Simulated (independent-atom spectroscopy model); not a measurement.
k-ratios are calculated against notional pure-element standards by Monte Carlo with 8000 tracks; absorption is included, secondary fluorescence is not, and H to Be give no line.

Question: At 20 keV and take-off angle 52.5° a compound of density 10.905 g/cm³ gives the k-ratios Te Lα 0.442, Pt Mα 0.442. It holds only these elements. What is its simplest formula?

Answer: The composition follows by iterating the matrix correction: Te₃Pt₂, with mass fractions Te 49.5 %, Pt 50.5 %. The matrix corrections, mass fraction over k-ratio, are Te 1.12, Pt 1.14; the escaping fractions of the generated X-rays are Te 0.77, Pt 0.64.

Run: 3.2 s of CPU time on 1 thread of Intel(R) Xeon(R) Processor @ 2.60GHz (shared host), peak memory 0.87 GiB. The time includes the standards where they had not yet been cached.
